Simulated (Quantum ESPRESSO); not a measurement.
Field gradients of MgCdTe2 from the PAW reconstruction of the field gradient on a scalar-relativistic PBE ground state (a modified build of Quantum ESPRESSO, JTH datasets), 20 Ha, k-mesh 5×5×4 through Γ:

```xyz
4
Lattice="4.5675 0.0000 0.0000 0.0000 4.5675 0.0000 0.0000 0.0000 6.6203" Properties=species:S:1:pos:R:3 pbc="T T T"
Mg     2.2837     2.2837     3.3101
Cd     0.0000     0.0000     0.0000
Te     0.0000     2.2837     1.6920
Te     2.2837     0.0000     4.9282
```
The cell was made here from a computed Materials Project entry: strained by +2 % along the unique axis and by -1 % across it, atoms relaxed (PBE without dispersion, pw.x of Quantum ESPRESSO, symmetry kept). The parent is MgCdTe2 in P-4m2; whether this form has been observed was not checked. Stability against distortions was not tested.

Vzz is the sum of three terms, each taken along its main axis: the smooth valence density, the ions (nucleus and frozen core) with the augmentation charges of all other spheres, and the all-electron minus smooth density in the atom's own sphere. The split hangs on the datasets.  Cores are frozen. Cd, Te had no test against all-electron runs. Spin–orbit coupling is left out, a limit on Te.

```json
[
 {"site": "Cd (atom 2)", "smooth valence density": "0.012", "ions and other spheres": "-0.009", "own sphere": "…", "Vzz (a.u.)": "…"},
 {"site": "Te (atoms 3, 4)", "smooth valence density": "0.029", "ions and other spheres": "-0.039", "own sphere": "…", "Vzz (a.u.)": "…"}
]
```

Problem. Complete the blanks.

Solution. 
- Cd (atom 2), own sphere: -0.104
- Cd (atom 2), Vzz (a.u.): -0.101
- Te (atoms 3, 4), own sphere: -1.058
- Te (atoms 3, 4), Vzz (a.u.): -1.068
